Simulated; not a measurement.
The relaxed structure here is a generated cell of Si2Mo: the first start was made by placing the elements on the sites of a structure type, and the end was not matched to a known phase here, so it may be hypothetical. Known forms of Si2Mo include space group No. 139.

The end point of a relaxation of Si₂Mo. Space group P1 (No. 1). Level of theory: PBEsol (plane waves to 420 eV, PAW, scalar-relativistic).

```xyz
9
Lattice="4.6961 0.0000 0.0000 1.3089 4.7703 0.0000 2.2332 -0.1475 5.7002" Properties=species:S:1:pos:R:3 pbc="T T T"
Mo     3.1673     1.7833     3.7317
Mo     5.5888     3.8100     4.0431
Mo     4.4472     2.5695     1.0973
Si     3.1849     3.7953     5.0651
Si     2.1244     3.2374     1.8853
Si     3.1368     0.2446     1.7917
Si     1.2012     0.6691     0.2833
Si     5.5643     1.0321     2.6880
Si     5.4467     1.3386     4.9889
```

* **Volume per atom**: 14.19 Å³
* **Band gap**: zero (metallic)
* **Density of states at the Fermi level**: about 0.46 states/eV/atom (0.05 eV Fermi–Dirac broadening, 11×10×8 k-mesh)
* **Shortest distances**: Si–Si 2.32 Å; Mo–Si 2.41 Å; Mo–Mo 2.98 Å
* **k-mesh**: 11×10×8

Band energies at high-symmetry points (eV from the Fermi level; labels of this space group; no spin-orbit coupling), from −5 eV up to 3.1 eV:

```
point                                                                                                                energies
-----  ----------------------------------------------------------------------------------------------------------------------
Γ                 -4.68 -4.58 -4.31 -3.72 -3.52 -3.07 -2.53 -2.23 -2.02 -1.87 -0.96 -0.54 -0.04 0.52 0.70 0.99 1.90 2.01 2.84
X           -4.93 -4.78 -4.59 -4.04 -3.76 -3.31 -3.21 -2.92 -2.81 -2.56 -1.85 -0.87 -0.73 -0.33 0.42 0.69 1.26 1.47 2.15 2.52
Y                 -4.50 -3.71 -3.43 -2.87 -2.59 -2.15 -2.06 -1.64 -1.59 -1.00 -0.89 -0.33 -0.16 0.37 1.05 1.71 2.03 2.50 2.82
Z            -4.89 -4.45 -3.82 -3.38 -2.99 -2.71 -2.58 -2.12 -1.88 -1.78 -1.04 -0.67 -0.10 0.41 0.49 0.75 1.62 1.98 2.47 2.67
R2           -4.56 -3.93 -3.67 -3.13 -2.85 -2.65 -2.00 -1.97 -1.53 -1.43 -1.04 -0.55 -0.34 0.06 0.49 1.02 1.36 1.61 1.99 2.64
T2                 -4.21 -3.73 -3.09 -2.83 -2.43 -2.05 -1.84 -1.74 -1.16 -0.99 -0.84 -0.30 0.23 0.66 0.74 1.43 1.54 1.84 2.35
U2      -4.96 -4.48 -3.65 -3.37 -3.16 -2.77 -2.51 -2.22 -2.13 -1.39 -1.15 -0.32 -0.25 0.08 0.98 1.05 1.82 2.13 2.38 2.76 3.07
V2     -4.62 -4.53 -4.22 -3.93 -3.59 -3.46 -2.92 -2.84 -2.44 -2.02 -1.72 -0.78 -0.47 -0.23 0.37 0.80 1.17 1.29 2.42 2.67 2.92
```

No spin polarisation in the result.

It was reached from a disturbed copy of a hypothetical P6₂22 (No. 180) cell of the high-quartz (SiO₂, C8) type, against which it lies -1.35 eV/atom. That cell is very open (23.25 Å³/atom, each Mo with four Si neighbours) and isn't the C40 form of MoSi₂, which has the same space group.
